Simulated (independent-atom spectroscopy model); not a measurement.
Line intensities are computed for a thin foil, without absorption or detector efficiency. Only a fixed set of main lines is modelled (Kα, Kβ; from Sc Lℓ, Lη, Lα, Lβ1-4,6,15, Lγ1-3; from Gd Mα and Mβ, which are rough), and Siegbahn partners within 80 eV are merged at their weighted mean. Lines under 0.5 % are left out. Conditions: 200 keV beam, spectrum up to 20 keV.

Question: Every element of the compound shows at least one peak. Which elements are present, and in what ratio?

```csv
energy (keV),relative intensity
0.957,3.0
0.984,1.3
1.098,58.3
1.125,26.5
1.193,3.3
1.740,52.2
1.836,1.4
1.837,100.0
1.901,31.0
7.604,1.9
8.646,40.0
9.243,53.7
9.845,2.5
10.010,17.0
10.159,3.1
10.263,7.5
10.274,7.2
11.685,3.2
12.050,1.4
```

In this model the signal per atom, relative to the largest, is 0.583 for the peak at 1.098, 0.522 for the peak at 1.740, 1.00 for the peak at 1.837.

Answer: GaSiRe. Assignments: 0.957 Ga Lℓ, 0.984 Ga Lη, 1.098 Ga Lα1,2, 1.125 Ga Lβ1, 1.193 Ga Lβ3,4, 1.740 Si Kα1,2, 1.836 Si Kβ1,3, 1.837 Re Mα1,2, 1.901 Re Mβ, 7.604 Re Lℓ, 8.646 Re Lα1,2, 9.243 Ga Kα1,2, 9.845 Re Lβ4, 10.010 Re Lβ1, 10.159 Re Lβ3, 10.263 Ga Kβ1,3, 10.274 Re Lβ2,15, 11.685 Re Lγ1, 12.050 Re Lγ2,3. Intensity over signal per atom gives Ga 58.3/0.583 ≈ 100, Si 52.2/0.522 ≈ 100, Re 100.0/1.00 ≈ 100, in the ratio 1 : 1 : 1.
